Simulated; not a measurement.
Level of theory: DFT, PBEsol, scalar-relativistic, no spin polarisation; plane waves to 600 eV with PAW datasets, Γ-centred 8×8×4 mesh, 0.05 eV Gaussian smearing; PAW files: the program's generated set soft_2.

A compound X2Se has these computed properties.

```
Space group                                           : P-3m1 (No. 164)
Conventional cell                                     : a = 4.207 Å, b = 4.207 Å, c = 7.331 Å, α = 90.00°, β = 90.00°, γ = 120.00°
Volume                                                : 37.46 Å³/atom
Band gap                                              : zero (metallic)
Density of states at the Fermi level                  : about 1 states/(eV·atom)
f electrons (orthogonalised atomic orbitals)          : X 0.34
Formation energy from the elements (0 K, uncorrected) : -1.08 eV/atom
Bulk modulus (Birch–Murnaghan)                        : 37 GPa
```

Sites: X on 2d, Se on 1a.

Problem. Which element is X?
A. Ra
B. Pa
C. Th
D. Ac

Solution. D. X is Ac, so the compound is Ac2Se.

This is a trial structure made by placing the elements on a prototype's sites, so it needn't be the stable form.

These numbers lack spin–orbit coupling.

Wall time of the runs with 3 atoms in the input, where recorded: PBEsol fixed-volume relaxation (4 runs), 14 to 17 s each; PBEsol single point, 25 s. They ran on 4 threads of Arm Neoverse V1. The times give a sense of scale, and aren't a controlled comparison. The hosts were shared, so the times are rough. The program was a development build.
